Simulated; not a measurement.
GaIr:
```yaml
crystal:
  lattice:
    - [2.97897, 0.00000, 0.00000]
    - [0.00000, 2.97897, 0.00000]
    - [0.00000, 0.00000, 3.10385]
  atoms:
    - { symbol: Ga, position: [0.50000, 0.50000, 0.50000] }
    - { symbol: Ir, position: [0.00000, 0.00000, 0.00000] }
```

Relaxed with PBEsol. Special points in fractions of this cell's reciprocal vectors: Γ (0.000, 0.000, 0.000); X (0.000, 0.500, 0.000); M (0.500, 0.500, 0.000); Z (0.000, 0.000, 0.500); R (0.000, 0.500, 0.500); A (0.500, 0.500, 0.500).

List the band energies nearest the Fermi level at these points for DFT-PBEsol with PAW potentials.

In eV from the Fermi level; about four levels below and three above (degenerate sets whole), none deeper than 8.9 eV; points with the same levels are listed once.

```tsv
k	below	above
Γ	-5.00 -1.38 -1.38 -1.16	3.08 4.31 4.31
X	-4.64 -3.84 -3.34 -1.31	0.64 8.49 10.65
M	-3.19 -3.19 -2.70 -2.70	0.14 3.39 3.62
Z	-3.31 -3.31 -1.13 -0.11	8.80 11.11 11.11
R	-3.28 -2.46 -2.30 -0.17	2.80 3.58 8.68
A	-6.52 -6.52 -1.59 -0.10	0.22 3.54 3.59 3.59
```

Space group P4/mmm (nearly CsCl type). The cell is a constructed one: a structure type filled with these elements; the Crystallography Open Database files this formula in space group No. 221, but the cells were not matched. Its standing as an ambient phase is unchecked. The cell lies within 0.15 Å of space group Pm-3m (CsCl type), but it is relaxed to stresses of at most 0.003 GPa, so the tetragonal distortion is PBEsol's own and no remainder of the relaxation. The PBEsol relaxation kept the symmetry of its start; of distortions, only those at the zone centre were tested. The run is not spin-polarised. Spin–orbit coupling is left out wherever it is not named.

Potentials: the earlier of the program's two PAW sets. The files were generated under PBE; for other functionals the program regenerates the frozen cores, and for LDA and PBEsol the local potential too.
